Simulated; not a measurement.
Ga2W in space group Fddd (No. 70; Ga on 16f, W on 8b) at seven volumes, plane-wave PAW PBEsol, shape and atoms relaxed at each. One row is withheld.

```json
[
 {"V (Å³/atom)": "13.583", "P (GPa)": "20.60"},
 {"V (Å³/atom)": "14.030", "P (GPa)": "12.54"},
 {"V (Å³/atom)": "14.478", "P (GPa)": "5.74"},
 {"V (Å³/atom)": "14.926", "P (GPa)": "0.00"},
 {"V (Å³/atom)": "15.374", "P (GPa)": "-4.83"},
 {"V (Å³/atom)": "15.821", "P (GPa)": "-8.87"},
 {"V (Å³/atom)": "16.269", "P (GPa)": "?"}
]
```

Question: Fit the shown pressures and predict the withheld one.

Answer: Third-order Birch–Murnaghan: P = (3/2)B₀(x^(7/2) − x^(5/2))[1 + (3/4)(B′ − 4)(x − 1)] with x = (V₀/V)^(2/3). Least squares on the six rows gives V₀ = 14.927 Å³/atom, B₀ = 174.9 GPa, B′ = 4.70. At V = 16.269, x = 0.9442 and P = -12.31 GPa. The run itself gave -12.26 GPa.

The start of the workflow was typed in or built on a structure type; neither database checked (COD, Materials Project) lists it. Whether it is the stable phase at ambient conditions was not checked. Symmetry was held in the PBEsol relaxation; its stability against distortions is not shown here. No spin polarisation was allowed. Scalar-relativistic: spin–orbit coupling is off unless named, which matters more the heavier the elements.

Potentials: the earlier of the program's two PAW sets. The files were generated under PBE; for other functionals the program regenerates the frozen cores, and for LDA and PBEsol the local potential too.
